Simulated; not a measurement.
RbCl:
```xyz
2
Lattice="0.0000 3.3074 3.3074 3.3074 0.0000 3.3074 3.3074 3.3074 0.0000" Properties=species:S:1:pos:R:3 pbc="T T T"
Rb     0.0000     0.0000     0.0000
Cl     3.3074     3.3074     3.3074
```

This is the r²SCAN-relaxed structure.

Question: All from the unnamed program at the r²SCAN level (PAW), unless another level is named. Predict the hole effective mass, band 3 of 3 at the edge.

Answer: 0.72 along [100], 0.92 along [110], 1.0 along [111] (mₑ).

Question: Next, the band gap?

Answer: 5.55 eV (direct).

Question: Next, the hole effective mass, band 1 of 3 at the edge?

Answer: 8.0 along [100], 8.0 along [110], 3.1 along [111] (mₑ).

Question: Give the HSE06 gap on the r²SCAN cell.

Answer: 6.24 eV.

Question: Predict the electron effective mass.

Answer: 0.43 mₑ (isotropic).

Space group Fm-3m (rock salt). The r²SCAN relaxation kept the symmetry of its start; phonons on a q-mesh show no instability. Spin–orbit coupling is left out wherever it is not named.

Potentials: the later of the program's two PAW sets.
